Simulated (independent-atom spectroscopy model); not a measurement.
## Electron backscattering and penetration of RbVCu₂S₄

Material: RbVCu₂S₄, density 3.581 g/cm³ (from a cell in the Crystallography Open Database). Monte Carlo simulation with 6000 electron tracks, free-atom Dirac elastic cross sections and the Joy-Luo stopping power; no straggling, secondaries or channelling.

Beam tilt 45° from the normal.

| beam (keV) | backscatter coefficient | mean exit energy / beam energy | depth holding 99 % of tracks (nm) | median deposition depth (nm) | radius holding 90 % of exits (nm) |
| --- | --- | --- | --- | --- | --- |
| 2 | 0.36 | 0.70 | 60 | 16 | 36 |
| 7 | 0.39 | 0.72 | 410 | 120 | 260 |
| 15 | 0.38 | 0.72 | 1500 | 420 | 950 |

Run: 0.63 s of CPU time on 1 thread of Intel(R) Xeon(R) Processor @ 2.60GHz (shared host), peak memory 0.87 GiB.
